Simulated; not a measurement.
Input file for the program:

Input:
```yaml
crystal:
  lattice:
    - [2.9183788225, 0.0, 0.0]
    - [-1.4591894112, 2.5273901981, 0.0]
    - [0.0, 0.0, 35.0]
  periodic: [true, true, false]
  atoms:
    - { symbol: O, position: [0.6666666667, 0.3333333333, 0.4395249329] }
    - { symbol: Al, position: [0.0, 0.0, 0.4569925454] }
    - { symbol: O, position: [0.0, 0.0, 0.5052573007] }
    - { symbol: Al, position: [0.3333333333, 0.6666666667, 0.541923354] }
    - { symbol: O, position: [0.6666666667, 0.3333333333, 0.5604750671] }
kpoints:
  mp_grid: { grid: [18, 18, 1] }
hamiltonian:
  xc: r2scan
  dispersion: d4
  pseudopotentials: { kind: paw }
scf:
  occupations: { method: gaussian, width: 0.01 }
relax:
  f_tol: 0.002
  max_steps: 80
  cell: { stress_2d_tol: 0.01 }
output:
  eigenvalues: true
```

Output (shortened):

```
Relaxation: its limit of steps is 80 (relax.max_steps)
Pseudopotentials: kind: paw
Pseudopotential: O, paw, valence charge 6
Pseudopotential: Al, paw, valence charge 3
Functional definition: r2SCAN
Crystal: 5 atoms, lattice volume = 258.156 Å³
Basis set: ecut = 500 eV, 6607 PW (Γ), exchange–correlation on 96×96×1024 points (64 copies of the dense FFT grid, shifted against one another)
Bands: 17, of which v1, the nominal top of the filled ones, is band 12 counted from 1 (11 counted from 0)
Symmetry: 6 space group operations
Space group: P3m1 (ITA 156), of the structure as read, at distance tolerance 6.4e-5 Å
k-points: 37 of 324 (time reversal used)
PAW frozen core: O, regenerated for the run's functional
PAW frozen core: Al, regenerated for the run's functional
Initial wavefunctions: pseudopotential atomic-orbital guess
Eigensolver: davidson
Functional: x = r2scan, c = r2scan; τ floored in thin density (d = 2e-4 eV/Å³)
all-band conjugate gradients solve this SCF's bands
SCF 1 converged in 8 iterations: F = -2794.429576 eV  dr2 = 3.67e-8
relax step   1: F+E_penalty+E_count = -2794.42957623 eV  Δ(F+E_penalty+E_count) = +0.000e0 eV  max|allowed force component| = 1.700e-2 eV/Å  Δτ_max = 0.0000 Å  P = -0.025 N/m  Ω = 258.156 Å³  fix = [c, alpha, beta]  reactions: c  0.000 N/m  (8 SCF iters, dr2 …
density extrapolation: transplant  |δρ|_rms = 3.744e-2 e/Å³  SAD shift = 4.431e-4 e/Å³
Crystal: 5 atoms, lattice volume = 258.108 Å³
Initial density: handed on by an earlier stage of this run
Initial wavefunctions: those handed on with the density
SCF 2 converged in 4 iterations: F = -2794.429587 eV  dr2 = 1.23e-8
relax step   2: F+E_penalty+E_count = -2794.42958701 eV  Δ(F+E_penalty+E_count) = -1.079e-5 eV  max|allowed force component| = 6.094e-3 eV/Å  Δτ_max = 0.0007 Å  P = -0.006 N/m  Ω = 258.108 Å³  energy of the carried Pulay correction = +4.261e-6 eV  fix = [c, …
density extrapolation: transplant  |δρ|_rms = 3.744e-2 e/Å³  SAD shift = 4.427e-5 e/Å³
Crystal: 5 atoms, lattice volume = 258.102 Å³
SCF 3 converged in 4 iterations: F = -2794.429588 eV  dr2 = 7.45e-10
relax step   3: F+E_penalty+E_count = -2794.42958802 eV  Δ(F+E_penalty+E_count) = -1.011e-6 eV  max|allowed force component| = 1.557e-3 eV/Å  Δτ_max = 0.0001 Å  P = -0.002 N/m  Ω = 258.102 Å³  energy of the carried Pulay correction = +4.723e-6 eV  fix = [c, …
Crystal: 5 atoms, lattice volume = 258.102 Å³
Initial wavefunctions: pseudopotential atomic-orbital guess (no wavefunctions were taken with the density)
SCF 4 converged in 6 iterations: F = -2794.429583 eV  dr2 = 6.47e-13
relax step   4: F+E_penalty+E_count = -2794.42958320 eV  Δ(F+E_penalty+E_count) = +4.828e-6 eV  max|allowed force component| = 1.562e-3 eV/Å  Δτ_max = 0.0000 Å  P = -0.002 N/m  Ω = 258.102 Å³  fix = [c, alpha, beta]  reactions: c  0.000 N/m  stress off target …
SCF converged after 6 iterations
Stability not checked: this state was not tested for a lower state beside it, because too few of the mixer's solves of this state at the end of the SCF gave a …
Free energy (F): -2794.429583 eV
Harris-Foulkes:  -2794.429583 eV  (|F-HF|=3.73e-11)
Internal energy: -2794.429583 eV  (E = F + TS)
E sigma→0 (E₀):  -2794.429583 eV
Fermi energy:    -5.385191 eV
--- Per-component energies (eV) ---
  E_band       = -349.636568
  E_kinetic    = 591.362803
  E_local      = -48858.249715  (includes V_loc(G=0)·N_el)
  E_nonlocal   = 160.508737
  E_hartree    = 24120.100547
  E_xc         = -298.646239
  E_vxc        = -387.327933  (∫ρ·V_xc dr)
  E_paw        = -1428.400328  (= ΣΔE_a)
  E_vpaw       = -120.349716  (= ΣTr[D̂ρ^β])
  E_aug_tail   = 0.003088  (compensation charges beyond the density's cutoff)
  E_vtau       = 24.215004  (kinetic-family band-sum trace: ∫τ·v_τ [+ j·A + Jᵃ·Aᵃ] dr)
  E_ewald      = 22919.427909
  E_disp       = -0.320348  (pairwise vdW)
  E_core_change = -0.216039  (= ΣΔE_core)
  E_smearing   =  0.000000  (= −TS)
  E_closure    = 0.000000  (closes the sum)
  Σ components = -2794.429583   (vs F -2794.429583, Δ=0.00e0)
--- Forces (eV/Å), atoms counted from 1 ---
  atom   1  O      0.00000000     0.00000000     0.00032929
  atom   2  Al     0.00000000     0.00000000     0.00125550
  atom   3  O      0.00000000     0.00000000    -0.00148713
  atom   4  Al     0.00000000     0.00000000     0.00081300
  atom   5  O      0.00000000     0.00000000    -0.00053808
  max |Σ_I F_I| component: 3.73e-4 eV/Å
--- 2D stress c σ (N/m, compression-positive) ---
       -0.002053       0.000000       0.000000
        0.000000      -0.002053       0.000000
        0.000000       0.000000       0.000000
  P = ½ c Tr σ = -0.0021 N/m
  The stress holds the Pulay correction. Without it, at fixed plane waves: P = -0.0515 N/m
  The stress includes an estimate of the error left by incomplete SCF convergence (largest component 0.0000 N/m …
--- Band table (eV; the first three rows and the last of 37) ---
  k-point 0: bands = ["-29.0395", "-26.4976", "-24.5712", "-13.5016", "-11.9299", "-11.9299", "-11.3138", "-8.4255", "-8.4255", "-7.7324", "-7.6428", "-7.6428", "-3.7815 (-3.7814°)", "-1.9573", "-1.3990", "-0.4172", "0.3148"]
  k-point 1: bands = ["-29.0133", "-26.4681", "-24.5562", "-13.4754", "-12.0871", "-11.9522", "-11.2865", "-8.6385", "-8.4625", "-7.7796", "-7.6502", "-7.6129", "-3.6336 (-3.6336°)", "-1.8829", "-1.3274", "-0.3455", "0.4326"]
  k-point 2: bands = ["-28.9372", "-26.3818", "-24.5129", "-13.4094", "-12.4691", "-12.0157", "-11.2569", "-9.0891", "-8.5641", "-8.1185", "-7.6750", "-7.4382", "-3.2427 (-3.2427°)", "-1.6629", "-1.1182", "-0.1450", "0.7487"]
  k-point 36: bands = ["-27.9363", "-25.1690", "-24.0435", "-14.6202", "-14.4878", "-11.9849", "-11.9173", "-11.7861", "-10.3024", "-9.6457", "-9.0730", "-6.9890", "-0.5942", "2.4482", "3.8398 (3.8398°)", "4.2127", "4.6123"]
  ° read free of the cell's end (the report's vacuum.weakly_bound_levels)
  band table: 17 of 17 bands, residual norms ≤ 1.0e-3 eV
--- Relaxed structure (3 steps of the walk, 3 accepted, 1 SCFs on fresh bases) ---
  F+E_penalty+E_count = -2794.42958320 eV   max|allowed force component| = 1.562e-3 eV/Å   (the final SCF, on the basis selected at the relaxed cell)
to start a new deck from the relaxed geometry:
  cell:  # Å, volume = 258.1023 Å³
    - [2.9180762028765015, -2.8864674255948637e-11, 8.591262795838564e-84]
    - [-1.4590381014132534, 2.527128121884316, -5.574543083486246e-84]
    - [1.0303466963871276e-82, -1.7710723508627107e-83, 35.0]
  atoms:
    - { symbol: O, position: [0.6666666666666667, 0.33333333333333337, 0.4395119876010525] }
    - { symbol: Al, position: [-2.3681997687289515e-17, -1.4801593574966046e-17, 0.4569871595831998] }
    - { symbol: O, position: [-2.367883719487548e-17, -1.4800013328759005e-17, 0.5052457479388461] }
    - { symbol: Al, position: [0.33333333333333337, 0.6666666666666667, 0.5419343681766055] }
    - { symbol: O, position: [0.6666666666666667, 0.33333333333333337, 0.5604939368002961] }
```

Cost: very roughly 2.4 core-minutes on shared cores.

The layer was typed in or built on a layer type; whether it exists free-standing was not checked. The cell was relaxed with r²SCAN+D4 under the symmetry of its start; whether a distortion lowers the energy is not shown.

Potentials: the later of the program's two PAW sets.

The program is a plane-wave DFT code.
